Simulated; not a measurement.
Al$_{2}$ZnSe$_{4}$:
```
Al2ZnSe4
1.0
   -2.75819     2.75819     5.41354
    2.75819    -2.75819     5.41354
    2.75819     2.75819    -5.41354
Al Zn Se
2 1 4
Direct
  0.25000   0.75000   0.50000
  0.50000   0.50000   0.00000
  0.00000   0.00000   0.00000
  0.39988   0.89224   0.02497
  0.10776   0.13273   0.50764
  0.86727   0.37491   0.97503
  0.62509   0.60012   0.49236
```

Relaxed with PBEsol. Special points in fractions of this cell's reciprocal vectors: Γ (0.000, 0.000, 0.000); X (0.000, 0.000, 0.500); P (0.250, 0.250, 0.250); N (0.000, 0.500, 0.000); M (0.500, 0.500, -0.500); S (0.315, 0.685, -0.315); S0 (-0.315, 0.315, 0.315); R (-0.130, 0.130, 0.500); G (0.500, 0.500, -0.130).

### Question
List the band energies nearest the valence-band maximum at these points for plane-wave PAW PBEsol.

### Answer
In eV from the valence-band maximum; about four levels below and three above (degenerate sets whole), none deeper than 8.9 eV; points with the same levels are listed once.

```json
[
 {"k": "Γ", "below": "-1.76 -1.76 -0.06 0.00 0.00", "above": "2.20 2.65 3.53"},
 {"k": "X", "below": "-0.93 -0.46 -0.41 -0.15", "above": "2.68 3.40 4.21"},
 {"k": "P", "below": "-0.91 -0.82 -0.46 -0.30", "above": "3.40 3.68 3.73"},
 {"k": "N", "below": "-1.58 -1.13 -0.99 -0.36", "above": "4.17 4.38 4.39"},
 {"k": "M", "below": "-1.31 -1.31 -0.72 -0.72", "above": "2.60 2.60 2.95"},
 {"k": "S", "below": "-1.54 -1.32 -0.63 -0.34", "above": "3.39 3.89 4.15"},
 {"k": "R", "below": "-0.99 -0.61 -0.54 -0.39", "above": "3.00 3.68 4.76"}
]
```

Space group I-4. The first step of the workflow began from a Materials Project structure, measured or hypothetical; the Crystallography Open Database files this formula in space group No. 82, but the cells were not matched. Whether it is the stable phase at ambient conditions was not checked. The cell was relaxed with PBEsol under the symmetry of its start; its stability against distortions is not shown here. Scalar-relativistic: spin–orbit coupling is off unless named, which matters more the heavier the elements.

Potentials: the later of the program's two PAW sets.
